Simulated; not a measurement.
A starting guess for Zr:

```
CELL_PARAMETERS angstrom
      5.07961     0.00000     0.00000
     -2.53981     4.39907     0.00000
      0.00000     0.00000     3.08950
ATOMIC_POSITIONS crystal
  Zr 0.00000 0.00000 0.00000
  Zr 0.33333 0.66667 0.50000
  Zr 0.66667 0.33333 0.50000
```

**Question.** What pressure does r²SCAN (plane waves, PAW) find here?

**Answer.** 0.7 GPa.

**Question.** Cell and atoms are relaxed under the start's symmetry. What changes?

**Answer.** The volume grows by 0.6 % and the energy changes by -6 meV/atom; space group P6/mmm. Structure at the end of this first relaxation, on a coarse k-mesh:
```
CELL_PARAMETERS angstrom
      5.04265     0.00000     0.00000
     -2.52132     4.36706     0.00000
      0.00000     0.00000     3.15287
ATOMIC_POSITIONS crystal
  Zr 0.00000 0.00000 0.00000
  Zr 0.33333 0.66667 0.50000
  Zr 0.66667 0.33333 0.50000
```

This is a known high-pressure phase of the composition, computed here at zero pressure and temperature. The cell was relaxed with r²SCAN under the symmetry of its start; its stability against distortions is not shown here. No spin polarisation was allowed.

Potentials: the later of the program's two PAW sets.
